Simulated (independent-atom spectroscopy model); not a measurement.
Model calculation of the angle-resolved photoelectron peak ratio of a uniform film on a substrate, with effective attenuation lengths from TPP-2M inelastic mean free paths (nominal band gaps) corrected for elastic scattering by the single-scattering albedo, Dirac-Hartree-Slater cross sections, magic-angle geometry in the dipole approximation. Angles are from the surface normal. Film NiO (6.26 g/cm³) on SrTiO₃ (5.12 g/cm³), photon energy 1486.7 eV, peaks Ni 2p3/2 (film) and Ti 2p3/2 (substrate).

Attenuation lengths: 1.05 nm for the film peak in the film, 1.58 nm for the substrate peak in the film and 1.69 nm in the substrate.

Question: The model is R = R∞·[1 − exp(−d/(L_f cos θ))]/exp(−d/(L_s cos θ)), with L_f and L_s the lengths of the film and substrate peaks in the film, and R∞ = 5.164 the ratio of the two bulk signals. How thick is the film?

| emission angle (°) | film/substrate ratio |
| --- | --- |
| 0 | 37.3 |
| 10 | 38.5 |
| 20 | 42.8 |
| 30 | 51.9 |
| 40 | 71.3 |
| 45 | 89.3 |
| 50 | 119 |
| 55 | 175 |

Answer: d = 3.2 nm. At normal emission 1 − exp(−d/L_f) = 0.953 and exp(−d/L_s) = 0.132, which gives R ≈ 37.3.
